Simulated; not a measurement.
Interlayer sliding in a free bilayer taken from bulk GaSe (beta-GaS type, space group P6_3/mmc): the upper half of the atoms below is shifted in the plane.

```
CELL_PARAMETERS angstrom
      3.76901     0.00000     0.00000
      1.88451     3.26406     0.00000
      0.00000     0.00000    27.78076
ATOMIC_POSITIONS crystal
  Se 0.33333 0.33333 0.26948
  Ga 0.66667 0.66667 0.31204
  Ga 0.66667 0.66667 0.40003
  Se 0.33333 0.33333 0.44247
  Se 0.66667 0.66667 0.55753
  Ga 0.33333 0.33333 0.59997
  Ga 0.33333 0.33333 0.68796
  Se 0.66667 0.66667 0.73052
```

In-plane vectors a = (3.769, 0.000) Å, b = (1.885, 3.264) Å, area 12.30 Å². The shift is s times the vector a (length 3.769 Å), so s = 1 restores the start. Atoms relax along the normal only. γ = [E(shift) − E(0)] / area.

Computed with PBE-D3(BJ) (plane waves to 420 eV, PAW, scalar-relativistic). k mesh 10×10×1 (Γ-centred), Fermi-Dirac smearing 0.05 eV. Energies are extrapolated to zero smearing. GaSe was relaxed with its symmetry unable to fall. The zero of γ is zero shift.

```csv
s,γ (mJ/m²)
0.000,0
0.083,6
0.167,20
0.250,36
0.333,49
0.417,57
0.500,60
0.583,57
0.667,49
0.750,36
0.833,20
0.917,6
```

Does γ have a local minimum between the ends of the line, and at which s?

No computed point is one.

By a periodic cubic spline through the points, what shear stress does the steepest rise of γ from s = 0 correspond to?

0.52 GPa. A slope of 1 mJ/m² per Å is 0.01 GPa.

(The slope of γ gives the shear force per area between the displaced halves; near zero shift its curvature is an elastic stiffness.)
